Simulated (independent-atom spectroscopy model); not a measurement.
Simulated: specular X-ray reflectivity by Parratt recursion with Névot-Croce roughness and Henke factors; no beam divergence or background; θ is the grazing angle of incidence, not 2θ. Photon energy 8047.8 eV (λ = 1.5406 Å).

Q: A film of Ir lies on GaAs (density 5.32 g/cm³, roughness 0.7 nm). What thickness, density and surface roughness give this curve?

(θ (°), log₁₀ R): (0.090, -0.01), (0.130, -0.02), (0.170, -0.03), (0.210, -0.04), (0.250, -0.04), (0.290, -0.05), (0.330, -0.06), (0.370, -0.08), (0.410, -0.09), (0.450, -0.12), (0.490, -0.15), (0.530, -0.23), (0.570, -0.49), (0.610, -0.74), (0.650, -1.20), (0.690, -1.18), (0.730, -1.39), (0.770, -1.88), (0.810, -1.59), (0.850, -1.80), (0.890, -2.42), (0.930, -2.06), (0.970, -2.05), (1.010, -2.59), (1.050, -2.75), (1.090, -2.38), (1.130, -2.56), (1.170, -3.25), (1.210, -3.02), (1.250, -2.76), (1.290, -3.02), (1.330, -3.77), (1.370, -3.36), (1.410, -3.15), (1.450, -3.44), (1.490, -4.20), (1.530, -3.75), (1.570, -3.54), (1.610, -3.82), (1.650, -4.60)

A: The curve was made with thickness 25.5 nm, density 19.68 g/cm³ and roughness 0.68 nm. In a fit the fringe spacing fixes the thickness, the fringe contrast, and the critical angle where the film's is the higher one, the density, and the decay at high angle the roughness. Three successive clear minima on this grid, from 1.17° to 1.49°, give λ/(2Δsin θ) ≈ 28 nm without a refraction correction.
